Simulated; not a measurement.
ScCuO2:
```yaml
crystal:
  lattice:
    - [1.60109, 0.92439, 5.64424]
    - [-1.60109, 0.92439, 5.64424]
    - [0.00000, -1.84878, 5.64424]
  atoms:
    - { symbol: Sc, position: [0.50000, 0.50000, 0.50000] }
    - { symbol: Cu, position: [0.00000, 0.00000, 0.00000] }
    - { symbol: O, position: [0.89300, 0.89300, 0.89300] }
    - { symbol: O, position: [0.10700, 0.10700, 0.10700] }
```

Relaxed with PBEsol.

Q: Which orbitals make up the states near the band edges at the PBEsol level (PAW)?

A: Top 1 eV of the valence band: Cu 3d 78 %, O 2p 15 %. Bottom 1 eV of the conduction band: Sc 3d 50 %, Cu 4s 14 %, O 2p 9 %, Cu 3d 7 %, outside the projected shells 13 %. Projections are on Löwdin-orthogonalised atomic valence shells; empty p or d shells of many metals are not among them.

Q: Tabulate the density of states.

A: States/eV per cell of 4 atoms, in 0.25 eV bins, energy from the valence-band maximum.

```csv
E (eV),total,O 2p,Cu 3d,Sc 3d
-6.90,0.00,0.00,0.00,0.00
-6.65,0.15,0.09,0.01,0.02
-6.40,0.38,0.25,0.03,0.05
-6.15,0.95,0.63,0.11,0.11
-5.90,2.71,1.80,0.33,0.32
-5.65,3.14,2.13,0.39,0.31
-5.40,0.96,0.68,0.13,0.08
-5.15,2.14,1.58,0.17,0.25
-4.90,4.94,3.63,0.45,0.57
-4.65,1.71,1.24,0.15,0.21
-4.40,4.87,3.50,0.50,0.64
-4.15,5.05,3.66,0.61,0.61
-3.90,4.01,3.01,0.40,0.42
-3.65,3.36,2.57,0.40,0.23
-3.40,5.45,4.16,0.83,0.24
-3.15,4.68,3.62,0.70,0.17
-2.90,2.61,1.99,0.41,0.09
-2.65,0.78,0.53,0.16,0.03
-2.40,0.60,0.33,0.16,0.02
-2.15,0.76,0.27,0.31,0.02
-1.90,2.21,0.17,1.71,0.05
-1.65,2.92,0.13,2.55,0.03
-1.40,4.44,0.10,4.23,0.02
-1.15,5.14,0.12,4.86,0.03
-0.90,7.00,0.52,6.15,0.19
-0.65,11.23,2.10,8.52,0.36
-0.40,3.00,0.62,2.09,0.07
-0.15,2.82,0.40,1.98,0.06
0.10,0.01,0.00,0.00,0.00
0.35,0.00,0.00,0.00,0.00
0.60,0.00,0.00,0.00,0.00
0.85,0.00,0.00,0.00,0.00
1.10,0.00,0.00,0.00,0.00
1.35,0.00,0.00,0.00,0.00
1.60,0.00,0.00,0.00,0.00
1.85,0.00,0.00,0.00,0.00
2.10,0.00,0.00,0.00,0.00
2.35,0.47,0.03,0.01,0.26
2.60,1.30,0.10,0.07,0.65
2.85,2.32,0.21,0.18,1.10
3.10,3.13,0.30,0.24,1.60
3.35,1.78,0.17,0.09,1.15
3.60,4.46,0.41,0.16,3.07
3.85,4.43,0.57,0.14,2.99
4.10,5.13,0.61,0.10,3.85
4.35,4.49,0.37,0.05,3.67
4.60,3.26,0.10,0.01,2.69
4.85,0.96,0.03,0.01,0.47
5.10,0.27,0.01,0.00,0.08
5.35,0.00,0.00,0.00,0.00
5.60,0.34,0.01,0.00,0.14
5.85,2.06,0.17,0.02,1.09
6.10,4.09,0.47,0.02,2.48
6.35,4.14,0.56,0.01,2.70
6.60,5.69,1.18,0.03,3.88
6.85,0.78,0.11,0.01,0.30
```

Space group R-3m. The first step of the workflow began from a Materials Project structure, measured or hypothetical; the Crystallography Open Database files this formula in space group No. 166, but the cells were not matched. Its standing as an ambient phase is unchecked. The cell was relaxed with PBEsol under the symmetry of its start; whether a distortion lowers the energy is not shown. The run is not spin-polarised. No Hubbard U is applied.

Potentials: the later of the program's two PAW sets.
